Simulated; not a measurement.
The relaxed structure here is a generated cell of Al2Cu: the first start was made by placing the elements on the sites of a structure type, and the end was not matched to a known phase here, so it may be hypothetical. Known forms of Al2Cu include space group No. 140.

The end point of a relaxation of Al2Cu. Level of theory: PBE (plane waves to 420 eV, PAW, scalar-relativistic).

```cif
data_Al4Cu2
_chemical_formula_sum 'Al4 Cu2'
_space_group_name_H-M_alt 'P 1'
_space_group_IT_number 1
_cell_length_a 5.01094
_cell_length_b 5.01094
_cell_length_c 4.79276
_cell_angle_alpha 100.802
_cell_angle_beta 100.802
_cell_angle_gamma 123.117
loop_
_space_group_symop_operation_xyz
  'x, y, z'
loop_
_atom_site_label
_atom_site_type_symbol
_atom_site_fract_x
_atom_site_fract_y
_atom_site_fract_z
_atom_site_occupancy
Al1 Al 0.67030 0.66297 0.79740 1
Cu1 Cu 0.14360 0.85640 0.50000 1
Al2 Al 0.84723 0.15277 0.50000 1
Al3 Al 0.33703 0.32970 0.20260 1
Al4 Al 0.25219 0.74781 0.00000 1
Cu2 Cu 0.74964 0.25036 0.00000 1
```

Task: Find the space group and the Wyckoff positions (tolerance 0.01 Å).

Result: Space group C2 (No. 5); a = 4.773 Å, b = 8.812 Å, c = 4.793 Å, α = 90.00°, β = 113.17°, γ = 90.00°

```csv
atom,site,symmetry,x,y,z
Al,4c,1,0.1666,0.4963,0.7974
Cu,2b,2,0.5000,0.3564,0.5000
Al,2b,2,0.5000,0.6528,0.5000
Al,2a,2,0.0000,0.7478,0.0000
Cu,2a,2,0.0000,0.2504,0.0000
```

Task: Give the shortest distances between elements (the closest pairs, up to four, under 3.6 Å).

Result: Al–Cu 2.39 Å; Al–Al 2.66 Å; Cu–Cu 2.79 Å.

| Quantity | Result |
|---|---|
| Volume per atom | 15.44 Å³ |
| Band gap | zero (metallic) |
| Density of states at the Fermi level | about 0.30 states/eV/atom (0.05 eV Fermi–Dirac broadening, 12×12×11 k-mesh) |

No spin polarisation in the result.

The run could not lose the symmetry of its start: the end is stationary, and may be a saddle point rather than a minimum.

It was reached from a copy, with one Al and one Cu atom of the six-atom cell swapped, of the I4/mcm (No. 140) cell (AFLOW prototype A2B_tI12_140_h_a (C16, as in Al2Cu)), against which it lies +0.16 eV/atom.
